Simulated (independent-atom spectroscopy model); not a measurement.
Simulated ion backscattering from a thin film (Rutherford cross sections with L'Ecuyer screening, mean atomic weights, no energy loss or resonances); ideal resolution, and atoms about as light as the ion give no peak. Conditions: 1 MeV ⁴He ions, scattering angle 170°.

Question: Which composition gives this spectrum?

```csv
energy (keV),relative intensity
748,26.4
763,100.0
893,72.9
```

In this model the signal per atom, relative to the largest, is 0.181 for the peak at 748, 0.211 for the peak at 763, 1.00 for the peak at 893.

A. Pr₂Mn₂Co₁₁
B. Pr₂Mn₃Co₂₆
C. Pr₂Mn₄Co₇
D. Pr₂Mn₄Co₁₃

Answer: D. Assignments: 748 Mn, 763 Co, 893 Pr. Intensity over signal per atom gives Mn 26.4/0.181 ≈ 150, Co 100.0/0.211 ≈ 470, Pr 72.9/1.00 ≈ 73, in the ratio 4 : 13 : 2.
